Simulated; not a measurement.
# Energy ranking of MgCdTeS structures

Theory: DFT PBE, scalar-relativistic, plane waves, PAW. All cells share a 420 eV cutoff and Γ-centred k meshes spaced at most about 0.3 Å⁻¹ (about 0.25 or finer for metals, 2π included). No spin polarisation.

Formation energies are uncorrected and refer to the elements' standard structures at the same level.

Temperature and zero-point effects are left out. Only the structures computed here compete, so a lower one can exist. Weakly bound directions are ill-defined at this level, which has no dispersion term (P4/nmm at 32.0 Å³/atom, P4/mmm at 45.4 Å³/atom, P4/nmm at 34.8 Å³/atom, P4/mmm at 44.8 Å³/atom), and this can change margins and order among such cells. Spin–orbit coupling, which can matter for Te, is left out. Kohn–Sham gaps at this level usually fall short of measured ones. The missing spin–orbit coupling can work the other way here. The zero gap of P4/mmm at 45.4 Å³/atom, P4/mmm at 44.8 Å³/atom may come from the functional, which often closes small gaps. The reference forms of S and Te are held partly by dispersion forces, which this level lacks.

Invented guesses were relaxed alike, and ends that match in structure were merged. ΔE counts from the first row. Coordination counts S or Te atoms around Cd and Mg (for each partner element, those within 1.25 times its shortest distance or 1.15 times the sum of covalent radii, where it is the nearest in units of that sum or under 1.3; a plus sign parts groups by distance over the sum of covalent radii; the shortest distance is added where it exceeds 1.18 times the sum of covalent radii). The ends were matched against large subsets of the Crystallography Open Database and the Materials Project, so a missing match doesn't prove that a structure is unreported.

```
#            reached from  type and space group  atoms  Å³/atom             coordination  ΔE (meV/atom)  gap on mesh (eV)  in databases
1     SrAlGeH type (P3m1)        P3m1 (No. 156)      4     26.9               Mg 6, Cd 4              0              0.84      no match
2   PrSmSeS type (P4/mmm)      P4/mmm (No. 123)      4     24.0             Mg 6, Cd 4+2            134              0.00      no match
3    LuNiBC type (P4/nmm)      P4/nmm (No. 129)      8     32.0             Mg 1+4, Cd 4            217              0.64      no match
4  SnTePbSe type (P4/mmm)      P4/mmm (No. 123)      4     45.4               Mg 4, Cd 4            426              0.00      no match
5    LaNiBN type (P4/nmm)      P4/nmm (No. 129)      8     34.8  Mg 1+4, Cd 4 from 4.1 Å            455              0.00      no match
6  SnTePbSe type (P4/mmm)      P4/mmm (No. 123)      4     44.8               Mg 4, Cd 4            493              0.00      no match
```

The lowest: Space group P3m1 (No. 156), trigonal, a = 4.207 Å, c = 7.008 Å. Around Mg lie 3 S at 2.57 Å and 3 Te at 3.27 Å; Cd is surrounded by 1 S at 2.50 Å and 3 Te at 2.84 Å; Te is surrounded by 3 Cd at 2.84 Å and 3 Mg at 3.27 Å; S is surrounded by 1 Cd at 2.50 Å and 3 Mg at 2.57 Å. Its energy over the elements is −0.776 eV/atom. Whether it is stable depends on the other phases of the system, which aren't compared here. An observed structure of this formula, if there is one, may be missing.

```cif
data_structure
_symmetry_space_group_name_H-M 'P3m1'
_symmetry_Int_Tables_number 156
_cell_length_a 4.2074
_cell_length_b 4.2074
_cell_length_c 7.0077
_cell_angle_alpha 90.000
_cell_angle_beta 90.000
_cell_angle_gamma 120.000
_cell_volume 107.43
loop_
_atom_site_label
_atom_site_type_symbol
_atom_site_symmetry_multiplicity
_atom_site_Wyckoff_symbol
_atom_site_fract_x
_atom_site_fract_y
_atom_site_fract_z
_atom_site_occupancy
Mg1 Mg 1 b 0.33333 0.66667 0.96130 1
Cd1 Cd 1 a 0.00000 0.00000 0.43808 1
Te1 Te 1 c 0.66667 0.33333 0.64915 1
S1 S 1 a 0.00000 0.00000 0.08067 1
```

The second: Space group P4/mmm (No. 123), tetragonal, a = 4.071 Å, c = 5.790 Å. Mg is surrounded by 4 S at 2.88 Å and 2 Te at 2.90 Å; around Cd lie 4 Te at 2.88 Å and 2 S at 2.90 Å; around Te lie 4 Cd at 2.88 Å and 2 Mg at 2.90 Å; around S lie 4 Mg at 2.88 Å and 2 Cd at 2.90 Å. Counting S or Te atoms around Cd and Mg, the first has Mg 6, Cd 4 and the second has Mg 6, Cd 4+2. Cells relaxed within their symmetry can be saddle points.

```
Mg Cd Te S
1.0
     4.07118    0.00000    0.00000
     0.00000    4.07118    0.00000
     0.00000    0.00000    5.79032
Mg Cd Te S
1 1 1 1
Direct
  0.00000 0.00000 0.00000
  0.50000 0.50000 0.50000
  0.00000 0.00000 0.50000
  0.50000 0.50000 0.00000
```

Some structure types and database cells were kept out of the candidates from the start, so a known form may be missing.
